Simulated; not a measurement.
With the unnamed program at the PBE level (PAW), NaSnN in the hexagonal phase (P6_3mc; Sn on 2a, Na on 2b, N on 2b) relaxes to a = 3.367 Å, c = 11.015 Å. Sn has 3 nearest neighbours from 2.23 Å (trigonal pyramidal); Na has 3 nearest neighbours from 2.52 Å (trigonal pyramidal). Against the elements it lies at -0.063 eV/atom, with no fitted shifts.

The Kohn–Sham gap is 0.92 eV (indirect). The valence maximum lies on the K–Γ line, 54 % of the way from K and the conduction minimum at Γ. The electron mass is 0.17, 0.21, 0.21 mₑ (principal values). The hole mass is 0.47, 2.0, 7.0 mₑ (principal values).

An equation-of-state fit gives a bulk modulus of 48.5 GPa.

The measured cell (COD 7100128, doi:10.1039/b505208d; 220 K, pressure taken as ambient) has 17.44 Å³ per atom; the computed volume differs by 3.3 %, which includes thermal expansion and zero-point motion.

The workflow started from an entry of the Crystallography Open Database (COD, 220 K). Its standing as an ambient phase is unchecked. The PBE relaxation kept the symmetry of its start; whether a distortion lowers the energy is not shown. The references are the lowest solids computed at this level, not always the standard phases (solids in place of the gases). Scalar-relativistic: spin–orbit coupling is off unless named, which matters more the heavier the elements.

Potentials: the later of the program's two PAW sets.
